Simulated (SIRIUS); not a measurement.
A self-consistent single point of MoS₂ (R3m, 3 atoms in the cell; from Materials Project mp-1434) with SIRIUS.

Method: PBEsol, PseudoDojo 0.4 standard norm-conserving PBEsol (tails mended) pseudopotentials (plane waves; SIRIUS).

```yaml
crystal:
  lattice:
    - [1.59215, 0.91923, 6.48210]
    - [-1.59215, 0.91923, 6.48210]
    - [0.00000, -1.83846, 6.48210]
  atoms:
    - { symbol: Mo, position: [0.99978, 0.99978, 0.99978] }
    - { symbol: S, position: [0.41294, 0.41294, 0.41294] }
    - { symbol: S, position: [0.25330, 0.25330, 0.25330] }
```

Reference input (self-consistent single point, DFT, PBEsol, plane waves, PseudoDojo 0.4 standard norm-conserving PBEsol (tails mended) pseudopotentials): parameters.ngridk = 12 12 12; parameters.xc_functionals = [XC_GGA_X_PBE_SOL, XC_GGA_C_PBE_SOL]; parameters.gk_cutoff = 8.944 1/bohr; parameters.pw_cutoff = 17.889 1/bohr; parameters.smearing = fermi_dirac; parameters.smearing_width = 0.00183747 Ha; potentials = PseudoDojo 0.4 standard norm-conserving PBEsol (tails mended) pseudopotentials; parameters.electronic_structure_method = pseudopotential; parameters.num_bands = 17; parameters.num_mag_dims = 0; parameters.num_dft_iter = 100; parameters.energy_tol = 1e-07 Ha. This run's input differs from it in these lines:

```diff
@@ -16,3 +16,3 @@
     "pw_cutoff": 17.889,
-    "ngridk": [12, 12, 12],
+    "ngridk": [2, 2, 2],
     "smearing": "fermi_dirac",
```

Log, with long lists cut:

```
[find] density tolerance         : 1e-06
[find] total energy tolerance    : 1e-07
[find] iter_solver_tol (initial) : 0.01
[find] iter_solver_tol (target)  : 1e-13
[find] num_dft_iter              : 100
Charges and magnetic moments
--------------------------------------------------------------------------------
total charge          : 26.000000
[find] | SCF iteration   0 out of 100|
[diagonalize] iterative solver tolerance (occupied, empty): 0.01 0.01
[diagonalize] average number of iterations: 2.25
[find] Charges and magnetic moments
[find] total charge          : 26.000000
[find] Energy
   [... lines left out ...]

[find] Charges and magnetic moments
[find] total charge          : 26.000000
[find] Energy
[find] smearing (-TS)                 :      -0.00000002
[find] Total energy                   :     -92.38488915 (Ha),    -184.76977830 (Ry)
[find] Free energy (E-TS)             :     -92.38488917 (Ha),    -184.76977834 (Ry)
[find] band gap (eV)                  :       1.41262248
[find] Efermi                         :       0.38854384
[find] iteration : 18, RMS (target) : 9.7867e-07 (1.0000e-06) , energy difference (target) : 3.4106e-13 (1.0000e-07)
[find] bands are converged : true
[find] iterative solver converged : true
[find] converged after 19 SCF iterations!
[find] Charges and magnetic moments
[find] total charge          : 26.000000
[find] Energy
[find] smearing (-TS)                 :      -0.00000002
[find] Total energy                   :     -92.38488915 (Ha),    -184.76977830 (Ry)
[find] Free energy (E-TS)             :     -92.38488917 (Ha),    -184.76977834 (Ry)
[find] band gap (eV)                  :       1.41262248
[find] Efermi                         :       0.38854384
[ground_state] === stress tensor components [kbar] ===
[ground_state] === stress_total ===
[ground_state]    34.047258    0.000000    0.000000
[ground_state]     0.000000   34.047275   -0.000000
[ground_state]     0.000000   -0.000000  -40.959336
[ground_state] ==== total Forces in Ha/bohr =====
[ground_state] atom:    0, force:      -0.0000000      0.0000000      0.0000582
[ground_state] atom:    1, force:       0.0000000      0.0000000      0.0058894
[ground_state] atom:    2, force:       0.0000000     -0.0000000     -0.0059482
```

The run converged in 19 iterations. SIRIUS prints the stress tensor with tension positive. Against the reference run the free energy rises by 284 meV/atom, the pressure goes from -3.08 to -0.90 GPa, the largest force goes from 0.129 to 0.306 eV/Å and the gap on the mesh goes from 1.067 to 1.413 eV.

This run is one point of a test of settings, so its values need not be converged; read them against the reference run alone. The structure comes from a collection of computed structures, made at another level of theory; the collection holds predicted forms beside known ones.

Cost on one core: very roughly 27 core-seconds.

The gap that the log prints is read on the run's mesh, which can miss the band edges or a crossing.

“Tails mended”: in these copies of the files the far tail of each local potential was reset to the Coulomb form.
